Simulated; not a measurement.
**YbC (zincblende structure)**

Level of theory: DFT, r²SCAN, scalar-relativistic, collinear spin; plane waves to 500 eV with PAW datasets, 12×12×12 k-mesh, Gaussian smearing of 0.05 eV; PAW files: the program's generated set soft_2.

```xyz
2
Lattice="0.0000 2.6964 2.6964 2.6964 0.0000 2.6964 2.6964 2.6964 0.0000" Properties=species:S:1:pos:R:3 pbc="T T T"
Yb    0.0000    0.0000    0.0000
C     1.3482    1.3482    1.3482
```

The structure was built from a prototype; whether the compound forms in it isn't claimed.

Magnetic state: ferromagnetic, site spin moments Yb 0.73; C 0.92 μB.

The cell above was scaled in volume, its shape and atoms being fixed by the lattice's symmetry. Energies are counted from the cell above.

```tsv
V (Å³/atom)	ΔE (meV/atom)	P (GPa)	largest moment (μB)
18.82	?	?	?
19.21	1.7	1.4	0.91
19.60	0.0	0.0	0.92
20.00	1.7	-1.3	0.94
20.39	6.4	-2.5	0.95
20.98	18.6	-4.1	0.97
```

Problem. Fill in the withheld row.

Solution. ΔE (meV/atom): 7.2, P (GPa): 3.1, largest moment (μB): 0.89.

Problem. What do the points give for the equilibrium volume, the bulk modulus and its pressure derivative (third-order Birch–Murnaghan)?

Solution. V0 = 19.60 Å³/atom, B0 = 69 GPa, B0′ = 4.1.

B0·V0 = 69.4 GPa × 19.60 Å³ = 8.49 eV/atom sets the scale: near the minimum ΔE ≈ ½ B0 V0 x², with x = V/V0 − 1, and a pressure of 0.7 GPa squeezes the volume by about 1 %. At the ends of the curve: x = −4.0 % predicts 6.7 meV/atom and the run gives 7.2; x = +7.0 % predicts 20.9 meV/atom and the run gives 18.6. Compression costs more and expansion less than the parabola says, since the crystal stiffens as it shrinks; B0′ measures that.

Without a U the 4f levels of Yb lie too near the Fermi level, so their share of the states there, and what hangs on it, is overstated. Scalar-relativistic only: spin–orbit splittings of the heavy atoms' levels are missing. The run wasn't fully tested for a lower electronic state. Site moments are of spin, integrated over atomic spheres. At this volume the filled and empty bands only touch, so this is a zero-gap semimetal rather than a metal, and a semilocal functional can cause such a touching.

Run times: 6 of the runs behind this (inputs of 2 atoms) took 47 to 62 s of wall time each (median 54 s), on 2 threads of Arm Neoverse V1. Launch command: `dft run input.yaml --threads 2 --pin off --max-ram 2662MiB --backend cpu --events-out ev --progress --plain --runs-dir out`. The hosts were shared, and the program was a development build.
